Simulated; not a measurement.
ScPd3C (anti-perovskite), relaxed and computed with several functionals (plane waves, PAW).

```tsv
functional	a (Å)	ΔH_f (eV/atom)	B₀ by P(V) fit (GPa)
PBEsol	4.148	-0.23	188
PBE	4.202	-0.19	166
r²SCAN	4.182	-0.20	177
```

Typed or built starts, not in the databases checked: ScPd3C, anti-perovskite. All cells were relaxed under the symmetry of their starts (and spin orders); stability against distortions was not tested throughout. Named crystals with no word on spin ran without spin polarisation. Spin–orbit coupling is left out wherever it is not named.

Potentials: the earlier of the program's two PAW sets. The files were generated under PBE; for other functionals the program regenerates the frozen cores, and for LDA and PBEsol the local potential too.

The program is a plane-wave DFT code.

Formation energies count from the lowest solids of the elements computed at the same level, not from gases.
